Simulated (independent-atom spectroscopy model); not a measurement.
## La₄Ge₇: X-ray optical constants

Material: La₄Ge₇, density 6.508 g/cm³ (from a DFT-relaxed cell). Computed refractive index n = 1 − δ + iβ (Henke tables, independent atoms, no near-edge structure). The attenuation length counts photoabsorption alone, and no critical angle is given where β exceeds 0.3 δ.

Input settings:

```yaml
task: "optics"
elements: ["La", "Ge"]
counts: [4, 7]
density: 6.508   # g/cm^3
photon_energy: [91.84, 373.0, 392.4, 524.9, 958.0, 1110.0, 8047.8, 12398.4]   # eV
```

```
hν (eV)          δ          β  attenuation length (μm)  critical angle (°)
  91.84  4.571e-03  2.148e-02                   0.0500                   –
    373  4.404e-03  2.134e-03                    0.124                   –
  392.4  4.047e-03  1.885e-03                    0.133                   –
  524.9  2.442e-03  8.665e-04                    0.217                   –
    958  7.222e-04  3.770e-04                    0.273                   –
   1110  5.388e-04  2.649e-04                    0.335                   –
 8047.8  1.722e-05  1.785e-06                     6.87               0.336
12398.4  7.337e-06  6.947e-07                     11.5               0.219
```

The total electron density is 1.67 per Å³.
